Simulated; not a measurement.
A run. Input:

Input:
```yaml
crystal:
  lattice:
    - [-1.542695006, 1.542695006, 1.542695006]
    - [1.542695006, -1.542695006, 1.542695006]
    - [1.542695006, 1.542695006, -1.542695006]
  atoms:
    - { symbol: Re, position: [0.0, 0.0, 0.0] }
kpoints:
  mp_grid: { grid: [18, 18, 18] }
  band_path:
    path:
      - [[0.0, 0.0, 0.0], [0.5, -0.5, 0.5], [0.0, 0.0, 0.5], [0.0, 0.0, 0.0], [0.25, 0.25, 0.25], [0.5, -0.5, 0.5]]  # Γ-H-N-Γ-P-H
      - [[0.25, 0.25, 0.25], [0.0, 0.0, 0.5]]  # P-N
    npoints: 18
basis: { xc_grid: 2 }
hamiltonian:
  xc: pbesol
  pseudopotentials: { paw: { folder: ./paw }, kind: paw }
scf:
  n_extra_bands: 8
  convergence: { dr2_threshold: 0.0000000001 }
  occupations: { method: gaussian, width: 0.1 }
checkpoint: { write: metal.run }
output:
  forces: true
  stress: true
  eigenvalues: true
  cutoff_correction: 700 eV
  dos:
    e_range: [-15.0, 12.0]
    de: 0.05
    nscf_kmesh: { grid: [28, 28, 28] }
    projected: { site_lists: { cell: [Re] } }
```

Output (shortened):

```
Pseudopotential: Re, paw, valence charge 15
Functional definition: PBEsol
Crystal: 1 atoms, lattice volume = 14.686 Å³
Basis set: ecut = 420 eV, 321 PW (Γ), exchange–correlation on 36×36×36 points (8 copies of the dense FFT grid, shifted against one another)
Bands: 16, of which v1, the nominal top of the filled ones, is band 8 counted from 1 (7 counted from 0)
Symmetry: 48 space group operations
Space group: Im-3m (ITA 229), of the structure as read, at distance tolerance 2.4e-5 Å
k-points: 195 of 5832
SCF iter   1: F=—  HF=-10738.267732 eV  |F-HF|=—  |Δ(HF+E_count)|=         —  Δρ=7.02e-2  dr2=5.62e-1  ethr=3.10e-3  ⟨swp⟩=5.0  Hψ=14633  notcnv=0  defer=208
preconditioner: auto → none
SCF iter   2: F=—  HF=-10738.055248 eV  |F-HF|=—  |Δ(HF+E_count)|=   2.12e-1  Δρ=2.40e-2  dr2=2.76e-2  ethr=3.10e-3  ⟨swp⟩=2.5  Hψ=6154  notcnv=0  defer=529
SCF iter   3: F=—  HF=-10738.048610 eV  |F-HF|=—  |Δ(HF+E_count)|=   6.64e-3  Δρ=8.07e-3  dr2=2.68e-3  ethr=1.84e-4  ⟨swp⟩=1.0  Hψ=2591  notcnv=0  defer=529
SCF iter   4: F=—  HF=-10738.047966 eV  |F-HF|=—  |Δ(HF+E_count)|=   6.44e-4  Δρ=2.61e-4  dr2=2.05e-6  ethr=1.79e-5  ⟨swp⟩=1.0  Hψ=2591  notcnv=0  defer=529
SCF iter   5: F=—  HF=-10738.047969 eV  |F-HF|=—  |Δ(HF+E_count)|=   3.20e-6  Δρ=5.32e-5  dr2=1.12e-7  ethr=1.37e-8  ⟨swp⟩=2.0  Hψ=4061  notcnv=0  defer=529
SCF iter   6: F=—  HF=-10738.047969 eV  |F-HF|=—  |Δ(HF+E_count)|=   4.38e-8  Δρ=4.99e-6  dr2=8.37e-10  ethr=7.48e-10  ⟨swp⟩=2.3  Hψ=3789  notcnv=0  defer=529
SCF iter   7: F=-10738.047969 eV  HF=-10738.047969 eV  |F-HF|=0.00e0  |Δ(HF+E_count)|=  4.46e-10  Δρ=2.75e-7  dr2=2.75e-12  ethr=1.00e-12  ⟨swp⟩=8.9  Hψ=12658  notcnv=0
SCF 1 converged in 7 iterations: F = -10738.047969 eV  dr2 = 2.75e-12
NSCF: frozen V_eff on 110 k-points
NSCF: frozen V_eff on 624 k-points
SCF converged after 7 iterations
Free energy (F): -10738.047969 eV
Harris-Foulkes:  -10738.047969 eV  (|F-HF|=0.00e0)
Internal energy: -10738.040718 eV  (E = F + TS)
E sigma→0 (E₀):  -10738.044343 eV
Entropy (-TS):   -0.007251 eV (-7.251 meV/atom)
Estimated correction to a cutoff of 700 eV: -0.001900 eV
Fermi energy:    24.880451 eV
--- Per-component energies (eV) ---
  E_band       = -72.391202
  E_kinetic    = 523.419758
  E_local      = -771.744615  (includes V_loc(G=0)·N_el)
  E_nonlocal   = 82.660241
  E_hartree    = 268.560113
  E_xc         = -354.360265
  E_vxc        = -290.165517  (∫ρ·V_xc dr)
  E_paw        = -8576.058014  (= ΣΔE_a)
  E_vpaw       = -153.681332  (= ΣTr[D̂ρ^β])
  E_aug_tail   = 0.000058  (compensation charges beyond the density's cutoff)
  E_ewald      = -1910.751321
  E_core_change = 0.233327  (= ΣΔE_core)
  E_smearing   = -0.007251  (= −TS)
  E_closure    =  0.000000  (closes the sum)
  Σ components = -10738.047969   (vs F -10738.047969, Δ=0.00e0)
  [band-id]    e_kinetic+e_local+e_nonlocal+2·e_hartree+e_vxc+e_vpaw+e_augmentation_tail = -72.391181   (vs E_band -72.391202, Δ=2.17e-5)
--- Forces (eV/Å), atoms counted from 1 ---
  atom   1  Re     0.00000000     0.00000000     0.00000000
  max |Σ_I F_I| component: 0.0 eV/Å
--- Stress (GPa, compression-positive) ---
       -0.001011       0.000000       0.000000
        0.000000      -0.001011       0.000000
        0.000000       0.000000      -0.001011
  P = ⅓ Tr σ = -0.0010 GPa (-0.010 kbar)
--- Band table (eV; the first three rows and the last of 195) ---
  k-point 0: bands = ["-55.9004", "-17.1135", "-17.1135", "-17.1135", "14.0246", "22.1215", "22.1215", "22.1215", "25.6139", "25.6139", "39.4520", "39.4520", "39.4520", "52.0697", "52.0697", "54.7631"]
  k-point 1: bands = ["-55.8965", "-17.1537", "-17.1263", "-17.1137", "14.1796", "22.0341", "22.1073", "22.2683", "25.4775", "25.6168", "39.5750", "39.7061", "39.7975", "50.5447", "51.4116", "54.6170"]
  k-point 2: bands = ["-55.8854", "-17.2684", "-17.1628", "-17.1141", "14.6270", "21.7914", "22.0412", "22.7037", "25.1786", "25.6316", "39.8783", "40.4477", "40.6756", "48.5297", "49.9003", "54.0359"]
  k-point 194: bands = ["-55.6751", "-17.9902", "-17.9902", "-17.9902", "17.6433", "17.6433", "28.4744", "28.4744", "28.4744", "32.7189", "32.7189", "32.7189", "40.7829", "47.6540", "47.6540", "48.6739"]
```

Cost: about 9 core-seconds (a rough figure) on shared cores.

The start of the workflow was typed in or built on a structure type; the Crystallography Open Database copy checked does not list it. It is not the phase usual at ambient conditions (space group No. 194). The PBEsol relaxation kept the symmetry of its start. At this level the phase is mechanically unstable. No spin polarisation was allowed. Scalar-relativistic: spin–orbit coupling is off unless named, which matters more the heavier the elements.

Potentials: the earlier of the program's two PAW sets. The files were generated under PBE; for other functionals the program regenerates the frozen cores, and for LDA and PBEsol the local potential too.

The program is a plane-wave DFT code.
